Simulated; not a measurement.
ZnSe (rock salt, Fm-3m) at seven volumes, r²SCAN in a plane-wave PAW code, scaled uniformly. One row is withheld.

```csv
V (Å³/atom),P (GPa)
17.090,9.46
17.653,5.77
18.217,2.66
18.780,0.01
19.343,-2.23
19.907,?
20.470,-5.73
```

Question: Fit the shown pressures and predict the withheld one.

Answer: P = (3/2)B₀(x^(7/2) − x^(5/2))[1 + (3/4)(B′ − 4)(x − 1)] with x = (V₀/V)^(2/3). Least squares on the six rows gives V₀ = 18.783 Å³/atom, B₀ = 80.9 GPa, B′ = 4.51. At V = 19.907, x = 0.9620 and P = -4.13 GPa. The run itself gave -4.12 GPa.

This is a known high-pressure phase of the composition, computed here at zero pressure and temperature. The cell was relaxed with r²SCAN under the symmetry of its start; whether a distortion lowers the energy is not shown.

Potentials: the later of the program's two PAW sets.
